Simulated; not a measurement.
A: TaSb$_{2}$ (space group C2/m), a = 10.2250 Å, b = 3.6333 Å, c = 8.2813 Å, α = 90.00°, β = 120.40°, γ = 90.00°
B: TaAlO4 (space group C2/m), a = 12.154 Å, b = 3.782 Å, c = 6.454 Å, α = 90.00°, β = 107.73°, γ = 90.00°
C: hypothetical CrCuO$_{2}$ (chalcopyrite), a = 4.3880 Å, b = 4.3880 Å, c = 9.4022 Å, α = 90.00°, β = 90.00°, γ = 90.00°
D: HfO2 (space group Pnma), a = 5.5268 Å, b = 3.2938 Å, c = 6.4531 Å, α = β = γ = 90.00°

Scan: energy against volume (even scaling of the relaxed cell, symmetry kept). One method and one kind of scan serve all of them; meshes and ranges differ. All were relaxed with their symmetry unable to fall. At this level the bands of TaSb2 overlap by about 0.3 eV, so it has no gap. CrCuO2 is run spin-polarised and with no Hubbard U. CrCuO2 was placed on the chalcopyrite prototype; in this space group it isn't among the measured cells at hand, so it is a hypothetical phase, unless it forms under other conditions. HfO2 is run without spin polarisation. Relaxed CrCuO2 ends ferromagnetic. Spin-orbit coupling is left out. TaAlO4 is run without spin polarisation. TaSb2 is run without spin polarisation. This structure of HfO2 comes from the Materials Project and wasn't matched to a measured cell, so whether it has been observed is unchecked; the measured ambient cells at hand have space group No. 14 or 225. This structure of TaSb2 comes from the Materials Project and wasn't matched to a measured cell, so whether it has been observed is unchecked. Other magnetic orders were not checked, so this need not be the ground state. (This holds for the magnetic or f-shell members.)

Question: Order them by bulk modulus at fixed cell shape (fitted) (highest first) at the level PBEsol (plane waves to 420 eV, PAW, scalar-relativistic).

Answer: D (255 GPa), B (193 GPa), C (150 GPa), A (113 GPa)

(Under strain, the slope of the energy per volume gives the stress and its curvature an elastic modulus.)
